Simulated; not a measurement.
Values for one crystal, relaxed and computed with an electronic-structure code at the PBE level (PAW); other levels are named.

```yaml
volume_per_atom: 30.04 Å³
band_gap: 0.43 eV (direct)
conduction_band_minimum: at L (4 equivalent valleys)
electron_effective_mass: 0.12, 0.12, 0.15 mₑ (principal values)
Formation energy from the elements (no fitted shifts): -0.56 eV/atom
Bulk modulus (Birch–Murnaghan fit): 46.7 GPa
valence_band_maximum: at L
```

**Question.** Which of these materials gives this?
A. GaN, rock salt
B. PbSe, rock salt
C. CaO, rock salt
D. BeSe, C2/c (Be on 4d, Se on 4e)

**Answer.** B, PbSe, rock salt

Space group Fm-3m (rock salt). The cell was relaxed with PBE under the symmetry of its start. The references are the lowest solids computed at this level, not always the standard phases. Spin–orbit coupling is left out wherever it is not named.

Potentials: the later of the program's two PAW sets.
